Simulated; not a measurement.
Input file for the unnamed code:

Unnamed-code input:
```yaml
crystal:
  lattice:
    - [5.6319690064, 0.0, 0.0]
    - [0.0, 5.6319690064, 0.0]
    - [0.0, 0.0, 5.6319690064]
  atoms:
    - { symbol: Ru, position: [0.0, 0.5, 0.5] }
    - { symbol: Ru, position: [0.5, 0.5, 0.0] }
    - { symbol: Ru, position: [0.5, 0.0, 0.5] }
    - { symbol: Ru, position: [0.0, 0.0, 0.0] }
    - { symbol: S, position: [0.3879157396, 0.1120842604, 0.8879157396] }
    - { symbol: S, position: [0.6120842604, 0.8879157396, 0.1120842604] }
    - { symbol: S, position: [0.1120842604, 0.8879157396, 0.3879157396] }
    - { symbol: S, position: [0.8879157396, 0.1120842604, 0.6120842604] }
    - { symbol: S, position: [0.8879157396, 0.3879157396, 0.1120842604] }
    - { symbol: S, position: [0.1120842604, 0.6120842604, 0.8879157396] }
    - { symbol: S, position: [0.6120842604, 0.6120842604, 0.6120842604] }
    - { symbol: S, position: [0.3879157396, 0.3879157396, 0.3879157396] }
kpoints:
  mp_grid: { grid: [5, 5, 5] }
hamiltonian:
  xc: r2scan
  pseudopotentials: { kind: paw }
scf:
  occupations: { method: gaussian, width: 0.01 }
relax:
  f_tol: 0.01
  max_steps: 60
  cell: { stress_tol: 0.015 }
output: { eigenvalues: true }
```

Output (shortened):

```
Relaxation: its limit of steps is 60 (relax.max_steps)
Pseudopotentials: kind: paw
Pseudopotential: Ru, paw, valence charge 16
Pseudopotential: S, paw, valence charge 6
Functional definition: r2SCAN
Crystal: 12 atoms, lattice volume = 178.641 Å³
Basis set: ecut = 500 eV, 4553 PW (Γ), exchange–correlation on 180×180×180 points (64 copies of the dense FFT grid, shifted against one another)
Bands: 68, of which v1, the nominal top of the filled ones, is band 56 counted from 1 (55 counted from 0)
Symmetry: 24 space group operations
Space group: Pa-3 (ITA 205), of the structure as read, at distance tolerance 5.6e-5 Å
k-points: 11 of 125
PAW frozen core: Ru, regenerated for the run's functional
PAW frozen core: S, regenerated for the run's functional
Initial wavefunctions: pseudopotential atomic-orbital guess
Eigensolver: davidson
Functional: x = r2scan, c = r2scan; τ floored in thin density (d = 2e-4 eV/Å³)
all-band conjugate gradients solve this SCF's bands
SCF 1 converged in 7 iterations: F = -30817.791365 eV  dr2 = 3.74e-8
relax step   1: F+E_penalty+E_count = -30817.79136468 eV  Δ(F+E_penalty+E_count) = +0.000e0 eV  max|allowed force component| = 4.178e-4 eV/Å  Δτ_max = 0.0000 Å  P = -0.005 GPa  Ω = 178.641 Å³  (7 SCF iters, dr2 threshold 1.00e-7 eV, accepted)
Crystal: 12 atoms, lattice volume = 178.641 Å³
Initial density: handed on by an earlier stage of this run
Initial wavefunctions: pseudopotential atomic-orbital guess (no wavefunctions were taken with the density)
SCF 2 converged in 5 iterations: F = -30817.791365 eV  dr2 = 3.47e-12
relax step   2: F+E_penalty+E_count = -30817.79136470 eV  Δ(F+E_penalty+E_count) = -2.380e-8 eV  max|allowed force component| = 4.354e-4 eV/Å  Δτ_max = 0.0000 Å  P = -0.005 GPa  Ω = 178.641 Å³  stress off target by 5.18e-3 GPa  SCF on the basis re-selected at …
SCF converged after 5 iterations
Stability not checked: this state was not tested for a lower state beside it, because too few of the mixer's solves of this state at the end of the SCF gave a …
Free energy (F): -30817.791365 eV
Harris-Foulkes:  -30817.791365 eV  (|F-HF|=1.09e-11)
Internal energy: -30817.791365 eV  (E = F + TS)
E sigma→0 (E₀):  -30817.791365 eV
Fermi energy:    13.457272 eV
--- Per-component energies (eV) ---
  E_band       = -594.177218
  E_kinetic    = 2930.604098
  E_local      = -8180.864456  (includes V_loc(G=0)·N_el)
  E_nonlocal   = 1600.906586
  E_hartree    = 2867.436550
  E_xc         = -1476.635083
  E_vxc        = -1830.852799  (∫ρ·V_xc dr)
  E_paw        = -18794.528138  (= ΣΔE_a)
  E_vpaw       = -958.459703  (= ΣTr[D̂ρ^β])
  E_aug_tail   = 0.000351  (compensation charges beyond the density's cutoff)
  E_vtau       = 109.615662  (kinetic-family band-sum trace: ∫τ·v_τ [+ j·A + Jᵃ·Aᵃ] dr)
  E_ewald      = -9762.589316
  E_core_change = -2.121956  (= ΣΔE_core)
  E_smearing   =  0.000000  (= −TS)
  E_closure    = 0.000000  (closes the sum)
  Σ components = -30817.791365   (vs F -30817.791365, Δ=0.00e0)
--- Forces (eV/Å), atoms counted from 1 ---
  atom   1  Ru     0.00000000     0.00000000     0.00000000
  atom   2  Ru     0.00000000     0.00000000     0.00000000
  atom   3  Ru     0.00000000     0.00000000     0.00000000
  atom   4  Ru     0.00000000     0.00000000     0.00000000
  atom   5  S     -0.00043537     0.00043537    -0.00043537
  atom   6  S      0.00043537    -0.00043537     0.00043537
  atom   7  S      0.00043537    -0.00043537    -0.00043537
  atom   8  S     -0.00043537     0.00043537     0.00043537
  atom   9  S     -0.00043537    -0.00043537     0.00043537
  atom  10  S      0.00043537     0.00043537    -0.00043537
  atom  11  S      0.00043537     0.00043537     0.00043537
  atom  12  S     -0.00043537    -0.00043537    -0.00043537
  max |Σ_I F_I| component: 9.22e-18 eV/Å
--- Stress (GPa, compression-positive) ---
       -0.005176       0.000000       0.000000
        0.000000      -0.005176       0.000000
        0.000000       0.000000      -0.005176
  P = ⅓ Tr σ = -0.0052 GPa (-0.052 kbar)
  The stress holds the Pulay correction. Without it, at fixed plane waves, as pw.x and ABINIT print it: P = -0.0621 GPa
  The stress includes an estimate of the error left by incomplete SCF convergence (largest component  0.0000 GPa …
--- Band table (eV; the first three rows and the last of 11) ---
  k-point 0: bands = ["-60.8163", "-60.8152", "-60.8152", "-60.8152", "-30.1697", "-30.1697", "-30.1697", "-30.1591", "-30.1591", "-30.1559", "-30.1559", "-30.1559", "-29.9599", "-29.9560", "-29.9560", "-29.9560", "-3.8160", "-2.3259", "-2.3259", "-2.3259", …
  k-point 1: bands = ["-60.8162", "-60.8153", "-60.8152", "-60.8152", "-30.1687", "-30.1687", "-30.1687", "-30.1602", "-30.1588", "-30.1568", "-30.1568", "-30.1562", "-29.9596", "-29.9564", "-29.9561", "-29.9561", "-3.6793", "-2.4591", "-2.2743", "-2.2712", …
  k-point 2: bands = ["-60.8159", "-60.8156", "-60.8152", "-60.8152", "-30.1666", "-30.1666", "-30.1660", "-30.1628", "-30.1589", "-30.1588", "-30.1580", "-30.1570", "-29.9587", "-29.9575", "-29.9563", "-29.9563", "-3.3093", "-2.8352", "-2.1826", "-2.1790", …
  k-point 10: bands = ["-60.8156", "-60.8155", "-60.8155", "-60.8155", "-30.1691", "-30.1683", "-30.1683", "-30.1678", "-30.1562", "-30.1562", "-30.1553", "-30.1553", "-29.9573", "-29.9570", "-29.9570", "-29.9570", "-2.5152", "-2.3057", "-2.2993", "-2.2993", …
  band table: 68 of 68 bands, residual norms ≤ 1.0e-3 eV
--- Relaxed structure (1 steps of the walk, 1 accepted, 1 SCFs on fresh bases) ---
  F+E_penalty+E_count = -30817.79136470 eV   max|allowed force component| = 4.354e-4 eV/Å   (the final SCF, on the basis selected at the relaxed cell)
to start a new deck from the relaxed geometry:
  cell:  # Å, volume = 178.6408 Å³
    - [5.6319690064, 0.0, 0.0]
    - [0.0, 5.6319690064, 0.0]
    - [0.0, 0.0, 5.6319690064]
  atoms:
    - { symbol: Ru, position: [0.0, 0.5000000000000001, 0.5000000000000001] }
    - { symbol: Ru, position: [0.5000000000000001, 0.5000000000000001, 0.0] }
    - { symbol: Ru, position: [0.5000000000000001, 0.0, 0.5000000000000001] }
    - { symbol: Ru, position: [0.0, 0.0, 0.0] }
    - { symbol: S, position: [0.3879157396, 0.11208426040000001, 0.8879157396000003] }
    - { symbol: S, position: [0.6120842604000001, 0.8879157396000003, 0.11208426040000001] }
    - { symbol: S, position: [0.11208426040000001, 0.8879157396000003, 0.3879157396] }
    - { symbol: S, position: [0.8879157396000003, 0.11208426040000001, 0.6120842604000001] }
    - { symbol: S, position: [0.8879157396000003, 0.3879157396, 0.11208426040000001] }
    - { symbol: S, position: [0.11208426040000001, 0.6120842604000001, 0.8879157396000003] }
    - { symbol: S, position: [0.6120842604000001, 0.6120842604000001, 0.6120842604000001] }
    - { symbol: S, position: [0.3879157396, 0.3879157396, 0.3879157396] }
```

Cost: around 60 core-seconds (rough) on shared cores.

The r²SCAN relaxation kept the symmetry of its start. No spin polarisation was allowed. Scalar-relativistic: spin–orbit coupling is off unless named, which matters more the heavier the elements.

Potentials: the later of the program's two PAW sets.

The unnamed code is a plane-wave DFT program.
